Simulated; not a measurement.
According to PBEsol (plane waves, PAW), AlP in the hexagonal phase (P6_222; Al on 3d, P on 3c) relaxes to a = 3.821 Å, c = 8.633 Å. Its formation energy from the elements is -0.40 eV/atom, with no fitted shifts.

It is gapped at this level: 0.84 eV (indirect). The valence maximum lies at Γ and the conduction minimum at M (3 equivalent valleys). The electron mass is 0.14, 0.40, 1.5 mₑ (principal values). The hole mass is 0.15, 7.9, 7.9 mₑ (principal values).

The bulk modulus is 957 kbar. The relaxed-ion elastic constants in GPa are C11 = 157, C12 = 55.6, C13 = 66.2, C33 = 182, C44 = 50.0. The elastic constants imply a Debye temperature near 552 K. Perturbation theory gives ε∞ = 12.6 (xx = yy), 14.0 (zz). Letting the ions move raises it to ε0 = 21.8 (xx = yy), 18.0 (zz). Born charges are Al +2.70, P -2.70 e. Without the LO–TO term the highest mode at Γ lies at 58.0 meV.

The start of the workflow was typed in or built on a structure type; neither database checked (COD, Materials Project) lists it. It is not the phase usual at ambient conditions (space group No. 216). The PBEsol relaxation kept the symmetry of its start; of distortions, only those at the zone centre were tested. The references are the lowest solids computed at this level, not always the standard phases.

Potentials: the earlier of the program's two PAW sets. The files were generated under PBE; for other functionals the program regenerates the frozen cores, and for LDA and PBEsol the local potential too.
